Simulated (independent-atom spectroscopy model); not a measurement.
**X-ray reflectivity of C / Si**

Simulated: specular X-ray reflectivity by Parratt recursion with Névot-Croce roughness and Henke factors; no beam divergence or background; θ is the grazing angle of incidence, not 2θ. Photon energy 8047.8 eV; layers from the top.

| layer | density (g/cm³) | thickness (nm) | roughness of its top (nm) |
| --- | --- | --- | --- |
| C | 1.87 | 8.74 | 0.53 |
| Si | 2.33 | substrate | 0.32 |

(θ (°), log₁₀ R): (0.100, 0.00), (0.150, 0.00), (0.200, -0.02), (0.250, -1.17), (0.300, -2.06), (0.350, -2.39), (0.400, -2.44), (0.450, -2.49), (0.500, -2.60), (0.550, -2.75), (0.600, -2.96), (0.650, -3.23), (0.700, -3.54), (0.750, -3.86), (0.800, -4.07), (0.850, -4.07), (0.900, -4.01), (0.950, -3.98), (1.000, -4.01), (1.050, -4.10), (1.100, -4.26), (1.150, -4.48), (1.200, -4.77), (1.250, -5.08), (1.300, -5.25), (1.350, -5.18), (1.400, -5.05), (1.450, -4.98), (1.500, -4.99), (1.550, -5.06), (1.600, -5.20), (1.650, -5.43), (1.700, -5.74), (1.750, -6.14), (1.800, -6.37), (1.850, -6.18), (1.900, -5.97), (1.950, -5.86), (2.000, -5.84), (2.050, -5.90), (2.100, -6.04), (2.150, -6.28), (2.200, -6.64), (2.250, -7.22), (2.300, -7.72), (2.350, -7.18), (2.400, -6.84), (2.450, -6.69), (2.500, -6.65), (2.550, -6.70), (2.600, -6.84), (2.650, -7.07), (2.700, -7.45), (2.750, -8.15)

The reflectivity stays below one half from 0.25° on. Away from its ends the grid shows 4 minima deeper than 0.02 in log₁₀ R, and log₁₀ R is -8.2 at 2.75°.
